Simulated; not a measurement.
**Computed properties of PaRh₃**

```xyz
4
Lattice="4.0307 0.0000 0.0000 0.0000 4.0307 0.0000 0.0000 0.0000 4.0307" Properties=species:S:1:pos:R:3 pbc="T T T"
Pa    0.0000    0.0000    0.0000
Rh    2.0154    0.0000    2.0154
Rh    0.0000    2.0154    2.0154
Rh    2.0154    2.0154    0.0000
```

Atoms are numbered in the order listed.

Structure from Materials Project entry mp-30825 (possibly hypothetical), not relaxed further.

Where the f shell is localised, expect the real compound to differ from this run without U.

Spin–orbit coupling is left out, though it moves levels of the heavy atoms by tenths of an eV or more.

All numbers are computed: DFT, LDA, all-electron LAPW, scalar-relativistic; DFT, LDA, PAW with the program's default frozen-core files, scalar-relativistic.

For LAPW: a Γ-centred 10×10×10 k mesh, Fermi–Dirac smearing of 0.08 eV, basis error target 1 meV/atom, no spin polarisation. PAW takes a cutoff of 420 eV at this cell (files made with PBE, cores remade for this functional). The runs share mesh, smearing and spin set-up. Values come from LAPW unless marked.

```yaml
Löwdin_charges_with_0.18_e_of_the_cell_spilling_out_of_the_atomic_basis_so_their_sizes_and_signs_hang_on_that_basis: Pa1 -0.74, Rh2 0.31 e
Density_of_states_at_the_Fermi_level_0.2_eV_bin: 3.60 states/eV per cell
Volume_per_atom: 16.37 Å³
```

Question: Predict this quantity. Pressure at this cell.

Answer: -9.57 GPa.

Question: Give the computed value. Bader charges (from the PAW run).

Answer: Pa1 +1.52, Rh2 -0.51 e.

Question: Band gap: what does the calculation give?

Answer: none: bands cross the Fermi level, a metal.

Run times: of two timed runs behind this (inputs of 4 atoms), the shorter took 22 s of wall time and the longer 1.8 min, on one thread (processor not recorded). The program was a development build.
